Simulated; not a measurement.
## CrAuS2

Computed with an electronic-structure code (plane waves, PAW, 500 eV cutoff): r²SCAN, scalar-relativistic, collinear spin, Γ-centred 12×12×12 mesh, 0.05 eV Gaussian smearing. The datasets are the program's generated set soft_2.

```yaml
crystal:
  lattice:
    - [1.76895, 1.02130, 7.11205]
    - [-1.76895, 1.02130, 7.11205]
    - [0.00000, -2.04261, 7.11205]
  atoms:
    - { symbol: Au, position: [0.00000, 0.00000, 0.00000] }
    - { symbol: Cr, position: [0.50000, 0.50000, 0.50000] }
    - { symbol: S, position: [0.89234, 0.89234, 0.89234] }
    - { symbol: S, position: [0.10766, 0.10766, 0.10766] }
```

The chain of runs began from a structure of the Materials Project database, expanded in volume; all values here are this work's own. Such entries can be computed or ordered models and not known phases.

Magnetic state: ferromagnetic, site spin moments Cr 2.75; S -0.05 μB.

The cell is relaxed to zero pressure at this level.

The cell has space group R-3m (read at 0.01 Å). In it the stress is 0.02, 0.02, 0.03, 0.00, 0.00, 0.00 GPa and the largest force component 0.003 eV/Å. Each change below starts from this cell, without further relaxation. Stress is in GPa, positive in compression, in the order xx, yy, zz, yz, xz, xy; energies are counted from the cell above.

Task: What happens when atom 2 (Cr) is moved by 0.12 Å along x?

Result: The energy changes by 86.0 meV per cell, and the force on it along the shift is -1.437 eV/Å (−F/u = 11.98 eV/Å²). Stress: 0.54, 0.25, 0.54, -0.42, 0.00, 0.00. The gap on the mesh goes from 1.12 eV to 0.98 eV. Spin moments: Cr 2.68 μB.
| atom | Fx (eV/Å) | Fy | Fz |
| --- | --- | --- | --- |
| Au1 | -0.068 | 0.000 | 0.000 |
| Cr2 | -1.437 | 0.000 | 0.000 |
| S3 | 0.752 | -0.085 | 0.097 |
| S4 | 0.752 | 0.085 | -0.097 |
In a harmonic crystal the energy would rise by −½F·u = ½ × 11.98 × 0.12² eV = 86.2 meV, which matches.

Task: A single strain component, atoms carried along, gave the stress -0.39, 0.49, 0.05, 1.17, 0.00, 0.00. Which component, and about how large?

Result: An engineering strain of -2 % in yz; the energy changes by 5.6 meV per cell.

Task: All atoms and the cell are disturbed at random:
```xyz
4
Lattice="1.6859 1.0007 7.0520 -1.8822 1.0270 7.0971 -0.0754 -2.0473 7.0774" Properties=species:S:1:pos:R:3 pbc="T T T"
Au   -0.0237   -0.0504   -0.0922
Cr   -0.0986   -0.0305   10.7250
S    -0.2025    0.0177   18.8727
S    -0.0828    0.0338    2.3343
```
Give the energy change, the stress and the forces.

Result: 269.7 meV per cell; stress 1.87, 1.92, -0.16, -0.13, -0.18, 0.82 GPa. The gap on the mesh goes from 1.12 eV to 1.15 eV. Spin moments: Cr 2.64 μB.
```tsv
atom	Fx (eV/Å)	Fy	Fz
Au1	0.002	0.229	1.233
Cr2	-0.422	0.757	-1.706
S3	0.086	-0.508	1.282
S4	0.334	-0.478	-0.809
```

Semilocal functionals underestimate band gaps, commonly by a third or more. No spin–orbit coupling, a notable omission for heavy elements. The run wasn't fully tested for a lower electronic state. Site moments are of spin, integrated over atomic spheres. No antiparallel order was tried.

Cost: 4 timed runs behind this (inputs of 4 atoms) took 53 s to 3.3 min of wall time each, on 4 threads of Intel Xeon 6975P-C (Granite Rapids). Launch command: `dft run input.yaml --threads 4 --pin off --max-ram 7168MiB --backend cpu --events-out ev --progress --plain --runs-dir out`. The hosts were shared, so the times are rough. The program was a development build.
